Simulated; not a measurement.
**Run, Al8CoN9**

Input file of the program:

```yaml
crystal:
  lattice:
    - [9.42636277, 0.0, 0.0]
    - [-4.71318139, 8.16346962, 0.0]
    - [0.0, 0.0, 12.0]
  atoms:
    - { symbol: Co, position: [0.0, 0.0, 0.5], spin: 5.0 }
    - { symbol: Al, position: [0.0, 0.333333333, 0.5] }
    - { symbol: Al, position: [0.0, 0.666666667, 0.5] }
    - { symbol: Al, position: [0.333333333, 0.0, 0.5] }
    - { symbol: Al, position: [0.333333333, 0.333333333, 0.5] }
    - { symbol: Al, position: [0.333333333, 0.666666667, 0.5] }
    - { symbol: Al, position: [0.666666667, 0.0, 0.5] }
    - { symbol: Al, position: [0.666666667, 0.333333333, 0.5] }
    - { symbol: Al, position: [0.666666667, 0.666666667, 0.5] }
    - { symbol: "N", position: [0.112337027, 0.224674054, 0.5] }
    - { symbol: "N", position: [0.111111111, 0.555555556, 0.5] }
    - { symbol: "N", position: [0.112337027, 0.887662973, 0.5] }
    - { symbol: "N", position: [0.444444444, 0.222222222, 0.5] }
    - { symbol: "N", position: [0.444444444, 0.555555556, 0.5] }
    - { symbol: "N", position: [0.444444444, 0.888888889, 0.5] }
    - { symbol: "N", position: [0.777777778, 0.222222222, 0.5] }
    - { symbol: "N", position: [0.777777778, 0.555555556, 0.5] }
    - { symbol: "N", position: [0.775325946, 0.887662973, 0.5] }
kpoints:
  mp_grid: { grid: [3, 3, 1], shift: [0.0, 0.0, 0.0] }
magnetization:
  spin_polarized: true
scf:
  occupations: { method: fermi_dirac, width: 0.0784 }
  lower_state_search: "off"
  max_iter: 200
hamiltonian:
  pseudopotentials: { kind: paw }
  xc: pbe
  hubbard:
    projectors: all-electron-ortho-atomic
    sites: [{ species: Co, l: d, u_eff: 5.41 }]
basis:
  ecutwfc: 420
  fft_grid_basis: typed
total_charge: 1
output:
  forces: true
  stress: true
  eigenvalues: true
  bader: true
  populations: true
  elf: true
  write_potential: true
  volumetric_format: npy
  dos:
    e_range: [-12, 8]
    de: 0.05
    projected: { site_lists: { Al: [Al], Co: [Co], "N": ["N"] } }
    method: { smearing: { sigma: 0.1, scheme: gaussian } }
checkpoint:
  read: saved_state
```

The saved state is an earlier solution for the same cell, perhaps on another mesh. Magnetic state (reached from a saved solution, and it need not be the lowest): Co1 up.

Parts of the output:

```
Co: projections on atomic orbitals take those of the free atom [Ne] 3s2 3p6 3d7 4s2, of charge +0.00 (hamiltonian.pseudopotentials.projection_atoms); the dataset's partial waves leave at most 1.4e-6 of an orbital's norm unspanned inside its sphere
Al: projections on atomic orbitals take those of the free atom [Ne] 3s2 3p1, of charge +0.00 (hamiltonian.pseudopotentials.projection_atoms); the dataset's partial waves leave at most 3.3e-8 of an orbital's norm unspanned inside its sphere
N: projections on atomic orbitals take those of the free atom [He] 2s2 2p3, of charge +0.00 (hamiltonian.pseudopotentials.projection_atoms); the dataset's partial waves leave at most 9.3e-9 of an orbital's norm unspanned inside its sphere
Pseudopotentials: kind: paw
Pseudopotential: Co, paw, valence charge 17, recommended cutoff 420 eV (normal), Co.paw
Pseudopotential: Al, paw, valence charge 3, recommended cutoff 420 eV (normal), Al.paw
Pseudopotential: N, paw, valence charge 5, recommended cutoff 420 eV (normal), N.paw
Functional definition: PBE
  exchange = pbe_x(kappa = kappa, mu = beta*pi^2/3)
  correlation = pbe_c(beta = beta)
Crystal: 18 atoms, lattice volume = 923.422 Å³
Basis set: ecut = 420 eV, 18113 PW (Γ), exchange–correlation on 128×128×162 points (8 copies of the dense FFT grid, shifted against one another)
Bands: 63, of which v1, the nominal top of the filled ones, is band 43 counted from 1 (42 counted from 0)
Symmetry: 12 space group operations
Space group: P-6m2 (ITA 187), of the structure as read, at distance tolerance 9.7e-5 Å
Magnetic group: BNS 187.209 (UNI 1439), of the structure as read, at distance tolerance 9.7e-5 Å
k-points: 3 of 9 (time reversal used)
Initial density: read from a saved state, or passed on in memory by an earlier SCF of this step, an earlier step, the calling program or the single point that the run made first
Starting moments: Σ|m| = 5 μB on 1 of 18 sites; this step starts from the density that it was given
Functional: x = pbe(κ = 0.804, μ = 0.2195), c = pbe(β = 0.0667)
SCF iter   1: F=—  Δρ=3.55e-3  dr2=7.56e-3  dr2_m=3.34e-2  M=3.096 μB ∫|m|=4.082 μB
SCF iter   2: F=—  Δρ=1.30e-3  dr2=5.33e-3  dr2_m=3.02e-4  M=3.094 μB ∫|m|=4.081 μB
SCF iter   3: F=—  Δρ=9.64e-4  dr2=4.76e-3  dr2_m=2.28e-4  M=3.090 μB ∫|m|=4.069 μB
SCF iter   4: F=—  Δρ=2.40e-4  dr2=8.53e-4  dr2_m=6.92e-5  M=3.096 μB ∫|m|=4.088 μB  defer=18
SCF iter   5: F=—  Δρ=1.19e-4  dr2=1.49e-4  dr2_m=4.33e-5  M=3.091 μB ∫|m|=4.073 μB  defer=18
SCF iter   6: F=—  Δρ=6.79e-5  dr2=6.85e-6  dr2_m=3.61e-5  M=3.092 μB ∫|m|=4.079 μB  defer=18
SCF iter   7: F=—  Δρ=5.92e-5  dr2=5.24e-6  dr2_m=2.27e-5  M=3.092 μB ∫|m|=4.079 μB  defer=18
SCF iter   8: F=—  Δρ=3.74e-5  dr2=3.67e-7  dr2_m=1.06e-5  M=3.092 μB ∫|m|=4.079 μB  defer=18
SCF iter   9: F=—  Δρ=2.75e-5  dr2=1.87e-7  dr2_m=6.11e-6  M=3.092 μB ∫|m|=4.079 μB
SCF iter  10: F=—  Δρ=2.11e-5  dr2=9.20e-8  dr2_m=3.47e-6  M=3.092 μB ∫|m|=4.079 μB
SCF iter  11: F=—  Δρ=4.19e-5  dr2=5.26e-5  dr2_m=2.60e-6  M=3.092 μB ∫|m|=4.083 μB  recentre
SCF iter  12: F=—  Δρ=5.23e-6  dr2=1.75e-7  dr2_m=8.59e-8  M=3.091 μB ∫|m|=4.080 μB
SCF iter  13: F=—  Δρ=3.69e-6  dr2=1.88e-7  dr2_m=3.97e-8  M=3.091 μB ∫|m|=4.080 μB
SCF iter  14: F=-12887.8179 eV  Δρ=1.78e-6  dr2=2.97e-8  dr2_m=1.40e-8  M=3.091 μB ∫|m|=4.080 μB
Magnetization: 3.0914 μB (44.0457 up, 40.9543 down)
Absolute magnetization: 4.0827 μB (∫|ρ↑−ρ↓|, with the PAW one-centre terms)
Spin contamination: 0.7401 ħ² per cell (⟨S²⟩ above its minimum at these occupations)
Per-site moments (μB) at R_I (Å): [(2.6529, 0.7566), (0.0058, 0.7442), (0.0058, 0.7442), (0.0058, 0.7442), (0.0058, 0.7442), (0.0002, 0.7483), (0.0058, 0.7442), (0.0001, 0.7483), (0.0058, 0.7442), (0.0869, 0.7442), (-0.0416, 0.7483), (0.0869, 0.7442), (-0.0490, 0.7483), (-0.0416, 0.7483), (-0.0416, 0.7483), (-0.0490, 0.7483), (-0.0490, 0.7483), (0.0869, 0.7442)]
Free energy (F): -12887.8179 eV
Harris-Foulkes:  -12887.8179 eV  (|F-HF|=1.78e-7)
Internal energy: -12887.6594 eV  (E = F + TS)
E sigma→0 (E₀):  -12887.7387 eV
Entropy (-TS):   -0.1585 eV (-8.806 meV/atom)
Fermi energy:    -3.8358 eV
--- Per-component energies (eV) ---
  E_band       = -1251.3309
  E_kinetic    = 1808.4823
  E_local      = -19942.6549  (includes V_loc(G=0)·N_el)
  E_nonlocal   = 942.5508
  E_hartree    = 8872.2991
  E_xc         = -1007.3748
  E_vxc        = -1108.9218  (∫ρ·V_xc dr)
  E_hubbard    = 2.2881  (on-site DFT+U / exact-exchange correction)
  E_vhub       = -14.3805  (the Hubbard potential's part of the band-sum identity)
  E_paw        = -6396.9629  (= ΣΔE_a)
  E_vpaw       = -681.0018  (= ΣTr[D̂ρ^β])
  E_aug_tail   = 0.0009  (compensation charges beyond the density's cutoff)
  E_ewald      = 2833.7120
  E_smearing   = -0.1585  (= −TS)
  E_deformation_potential = 3.5613  (in the stress; not in F)
--- Forces (eV/Å), atoms counted from 1 ---
  atom   1  Co     0.0000     0.0000     0.0000
  atom   2  Al    -0.4978     0.1725     0.0000
  atom   3  Al    -0.0995    -0.5174     0.0000
  atom   4  Al     0.3983     0.3449     0.0000
  atom   5  Al     0.4978     0.1725     0.0000
  atom   6  Al     0.0000     0.0000     0.0000
  atom   7  Al    -0.3983     0.3449     0.0000
  atom   8  Al     0.0000     0.0000     0.0000
  atom   9  Al     0.0995    -0.5174     0.0000
  atom  10  N      0.0000     0.1074     0.0000
  atom  11  N      0.0317     0.0183     0.0000
  atom  12  N      0.0930    -0.0537     0.0000
  atom  13  N     -0.0886    -0.0512     0.0000
  atom  14  N     -0.0317     0.0183     0.0000
  atom  15  N      0.0000    -0.0366     0.0000
  atom  16  N      0.0886    -0.0512     0.0000
  atom  17  N      0.0000     0.1023     0.0000
  atom  18  N     -0.0930    -0.0537     0.0000
--- Stress (GPa, compression-positive) ---
        0.1489       0.0000       0.0000
        0.0000       0.1489       0.0000
        0.0000       0.0000      -0.0215
  P = ⅓ Tr σ = 0.0921 GPa (0.921 kbar)
--- Löwdin populations: 18 sites ---
  site symbol       q [e]    m [muB]
     0     Co     15.5785     2.8315
     1     Al      1.7855     0.0251
     2     Al      1.7855     0.0251
     3     Al      1.7855     0.0251
     4     Al      1.7855     0.0251
     5     Al      1.7641     0.0063
     6     Al      1.7855     0.0251
     7     Al      1.7625     0.0078
     8     Al      1.7855     0.0251
     9      N      6.0312     0.1721
    10      N      6.0519    -0.0727
    11      N      6.0312     0.1721
    12      N      6.0596    -0.0829
    13      N      6.0519    -0.0727
    14      N      6.0519    -0.0727
    15      N      6.0596    -0.0829
    16      N      6.0596    -0.0829
    17      N      6.0312     0.1721
  spilling = 0.0089 (of n_electrons = 85.0000)
--- Bader charges: 18 sites ---
  site symbol  charge [e]  shift [e]    m [muB]
     0     Co      1.3433     0.0046     2.9522
     1     Al      2.3955     0.0023     0.0127
     2     Al      2.3955     0.0023     0.0127
     3     Al      2.3955     0.0023     0.0127
     4     Al      2.3955     0.0023     0.0127
     5     Al      2.3969     0.0023     0.0008
     6     Al      2.3955     0.0023     0.0127
     7     Al      2.3975     0.0023     0.0008
     8     Al      2.3955     0.0023     0.0127
     9      N     -1.9197     0.0001     0.1607
    10      N     -2.2874     0.0023    -0.0641
    11      N     -1.9197     0.0001     0.1607
    12      N     -2.2964     0.0023    -0.0761
    13      N     -2.2874     0.0023    -0.0641
    14      N     -2.2874     0.0023    -0.0641
    15      N     -2.2964     0.0023    -0.0761
    16      N     -2.2964     0.0023    -0.0761
    17      N     -1.9197     0.0001     0.1607
```

Origin: a slab in vacuum, so it need not be a known compound. Caveats: the exchange-correlation potential is rough where the density is thin; charged cell with a uniform background; stress is the mean over slab and vacuum.

The run behind this (18 atoms in its input) took 71 s of wall time on 4 threads (processor not recorded). The program was a development build.
